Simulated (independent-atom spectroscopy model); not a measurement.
X-ray reflectivity of Be / PbS / MgF₂ / Al₂O₃ / Si

Model calculation of the specular X-ray reflectivity by Parratt recursion with Névot-Croce roughness and Henke factors; no beam divergence or background; θ is the grazing angle of incidence, not 2θ. Photon energy 8047.8 eV; layers from the top.

```
layer  density (g/cm³)  thickness (nm)  roughness of its top (nm)
   Be             1.69            5.71                       0.13
  PbS             6.54            17.7                       0.71
 MgF₂             2.69            2.72                       0.27
Al₂O₃             3.83            20.7                       0.85
   Si             2.33       substrate                       0.79
```

| θ (°) | log₁₀ R |
| --- | --- |
| 0.07 | -0.01 |
| 0.09 | -0.01 |
| 0.11 | -0.01 |
| 0.13 | -0.02 |
| 0.15 | -0.02 |
| 0.17 | -0.03 |
| 0.19 | -0.03 |
| 0.21 | -0.04 |
| 0.23 | -0.05 |
| 0.25 | -0.07 |
| 0.27 | -0.10 |
| 0.29 | -0.17 |
| 0.31 | -0.28 |
| 0.33 | -0.36 |
| 0.35 | -0.60 |
| 0.37 | -1.03 |
| 0.39 | -1.40 |
| 0.41 | -1.93 |
| 0.43 | -3.62 |
| 0.45 | -1.97 |
| 0.47 | -1.66 |
| 0.49 | -1.66 |
| 0.51 | -1.83 |
| 0.53 | -1.99 |
| 0.55 | -2.03 |
| 0.57 | -2.10 |
| 0.59 | -2.40 |
| 0.61 | -3.37 |
| 0.63 | -3.20 |
| 0.65 | -2.46 |
| 0.67 | -2.27 |
| 0.69 | -2.27 |
| 0.71 | -2.30 |
| 0.73 | -2.29 |
| 0.75 | -2.32 |
| 0.77 | -2.49 |
| 0.79 | -2.96 |
| 0.81 | -4.23 |
| 0.83 | -3.42 |
| 0.85 | -2.96 |

The reflectivity stays below one half from 0.33° on. Away from its ends the grid shows 3 minima deeper than 0.02 in log₁₀ R, and log₁₀ R is -3.0 at 0.85°.
